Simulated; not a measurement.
TaNO:
```
CELL_PARAMETERS angstrom
      4.95308     0.00000     0.00000
      0.00000     5.02311     0.00000
     -0.88358     0.00000     5.09637
ATOMIC_POSITIONS crystal
  Ta 0.29415 0.45374 0.71555
  Ta 0.70585 0.54626 0.28445
  Ta 0.70585 0.95374 0.78445
  Ta 0.29415 0.04626 0.21555
  N  0.44129 0.74401 0.98049
  N  0.55871 0.25599 0.01951
  N  0.55871 0.24401 0.51951
  N  0.44129 0.75599 0.48049
  O  0.06257 0.32673 0.34637
  O  0.93743 0.67327 0.65363
  O  0.93743 0.82673 0.15363
  O  0.06257 0.17327 0.84637
```

Relaxed with PBEsol.

Decompose the optical modes at the zone centre into irreducible representations, and say which are infrared and Raman allowed.

Point group 2/m: Γ_opt = 9Ag + 8Au + 9Bg + 7Bu. Infrared: Au, Bu. Raman: Ag, Bg.

Assign frequencies (DFPT, the unnamed program at the PBEsol level (PAW); without the LO–TO term).

Ag 131, Ag 144, Bg 144, Au 161, Bg 174, Ag 185, Au 193, Ag 253, Bu 258, Bg 258, Au 266, Bu 269, Bg 363, Bu 376, Ag 414, Bu 425, Ag 429, Au 431, Au 445, Bu 488, Ag 497, Bg 499, Au 505, Bg 511, Bu 548, Au 616, Ag 647, Bg 678, Bg 728, Ag 747, Bu 753, Au 813, Bg 827 cm⁻¹.

Subscripts of B labels follow the axes of the standard setting.

Space group P2_1/c. The workflow started from a Materials Project entry (that database holds measured and hypothetical structures alike); the Crystallography Open Database files this formula in space group No. 14, but the cells were not matched. Whether it is the stable phase at ambient conditions was not checked. The cell was relaxed with PBEsol under the symmetry of its start; of distortions, only those at the zone centre were tested. No spin polarisation was allowed. Spin–orbit coupling is left out wherever it is not named.

Potentials: the later of the program's two PAW sets.
